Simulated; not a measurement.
**In3GaP4: balancing the decomposition**

These are results of DFT PBE, scalar-relativistic, plane waves, PAW, not measurements. All cells share a 420 eV cutoff and Γ-centred k meshes spaced at most about 0.3 Å⁻¹ (about 0.25 or finer for metals, 2π included). No spin polarisation.

The zero of energy is the elements' standard structures at the same level; no fitted shifts are applied. The references include black phosphorus.

These are static total energies at zero pressure. The reference form of P is held partly by dispersion forces, which this level lacks.

A trial structure of In3GaP4 (reached from: In and Ga ordered on rock salt sites; relaxed: space group P4/mmm (No. 123), a = 3.867 Å, c = 10.885 Å) has a formation energy of 0.019 eV/atom. At its composition the lowest mixture among the elements and 6 reference phases computed alike (others may be missing) consists of these:

```csv
phase,source,ΔE_f (eV/atom)
GaP (F-43m),Materials Project,-0.432
InP (F-43m),Materials Project,-0.245
```

Question: Write the balanced decomposition and find its energy per atom, per formula unit and per mole of formula units.

Answer: Balancing In, Ga and P gives In3GaP4 → GaP + 3 InP. The left side holds 8 atoms, and the products take 2/8 (GaP) and 6/8 (InP) of them. The mixture therefore lies at 2/8 × (-0.432) + 6/8 × (-0.245) = -0.292 eV/atom. The reaction energy is -0.292 − (0.019) = -0.311 eV/atom. Times 8 atoms that is -2.488 eV per In3GaP4, and times 96.485 it is -240 kJ per mole of In3GaP4. Decomposition is downhill, so the trial structure is unstable against this mixture.
